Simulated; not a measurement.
GeI:
```yaml
crystal:
  lattice:
    - [4.19598, 0.00000, 0.00000]
    - [-2.09799, 3.63383, 0.00000]
    - [0.00000, 0.00000, 38.00000]
  atoms:
    - { symbol: Ge, position: [0.33333, 0.66667, 0.49091] }
    - { symbol: Ge, position: [0.66667, 0.33333, 0.50909] }
    - { symbol: I, position: [0.33333, 0.66667, 0.42427] }
    - { symbol: I, position: [0.66667, 0.33333, 0.57573] }
```
The layer is periodic in x and y and isolated along z.

Relaxed with r²SCAN+D4.

**Question.** All from r²SCAN+D4 (plane waves, PAW), unless another level is named. Give the electronic character.

**Answer.** a zero-gap semimetal without spin–orbit coupling: the highest valence and lowest conduction bands touch at Γ, close to the Fermi level. Spin–orbit coupling, left out here, would split this touching point, so the layer should not be taken for an ordinary metal.

**Question.** Next, the work function?

**Answer.** 5.09 eV.

Space group P-3m1 (capped honeycomb (chair)-type). The layer was typed in or built on a layer type; whether it exists free-standing was not checked. The cell was relaxed with r²SCAN+D4 under the symmetry of its start; whether a distortion lowers the energy is not shown. Scalar-relativistic: spin–orbit coupling is off unless named, which matters more the heavier the elements.

Potentials: the later of the program's two PAW sets.
